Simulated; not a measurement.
# TeRh2O6 — ¹⁷O nuclear quadrupole resonance

Cell: a computed structure from the Materials Project (it need not be an observed phase).

Space group P4_2/mnm (No. 136); a = 4.6810, c = 9.5534 Å.

| site | Wyckoff | site symmetry | x | y | z |
| --- | --- | --- | --- | --- | --- |
| Te | 2a | m.mm | 0.0000 | 0.0000 | 0.0000 |
| Rh | 4e | 2.mm | 0.0000 | 0.0000 | 0.3325 |
| O7 | 4f | m.2m | 0.3097 | 0.3097 | 0.0000 |
| O11 | 8j | ..m | 0.3052 | 0.3052 | 0.3327 |

One atom of each set is listed.

The numbers come from a DFT calculation (r2SCAN, plane waves and PAW, scalar-relativistic, 500 eV cutoff, Γ-centred 7×7×4 k-points, Fermi–Dirac smearing 0.05 eV).

¹⁷O: I = 5/2, Q = -25.58 mb (year-2017 value). Static lattice, zero field.

(1) Predict the zero-field ¹⁷O lines of each site.

Results:

(1) For I = 5/2 and η = 0 the lines are 3|C_Q|/20 and twice that; η pulls their ratio below 2.

```json
{"site": "O7", "atoms": "4", "V_zz (10²¹ V/m²)": "-14.23", "C_Q (MHz)": "8.80", "η": "0.54", "line frequencies (MHz)": "1.69, 2.51"}
{"site": "O11", "atoms": "8", "V_zz (10²¹ V/m²)": "-16.34", "C_Q (MHz)": "10.1", "η": "0.43", "line frequencies (MHz)": "1.80, 2.93"}
```

At O7 and O11 V_zz stands upright on the plane through its three neighbours (within 1°) in each case.

At this cell the r2SCAN pressure is -11 GPa, so with r2SCAN the cell would shrink if it were relaxed. The entry's cell may itself be off. The largest force is 0.6 eV/Å, so the atoms aren't at the calculated equilibrium and relaxing them would move these values. The run finds no gap above 0.1 eV (a metal, or nearly one), so the gradients can move by 10 % or more with the k-mesh. Without spin–orbit coupling the gradients at and beside Te can be off by some per cent, at some sites by more. Semilocal functionals can leave a metal where correlation in the d or f shell opens a gap in the real compound, and that would change the values at and beside Rh.

The run behind this (18 atoms in its input) took 86 s of wall time on one thread of Intel Xeon Platinum 8259CL (Skylake/Cascade Lake). Command: `dft run input.yaml --threads 1 --pin off --max-ram 2560MiB --backend cpu --events-out ev --progress --plain --runs-dir out`. The host was shared, so the time is rough. The program was a development build.
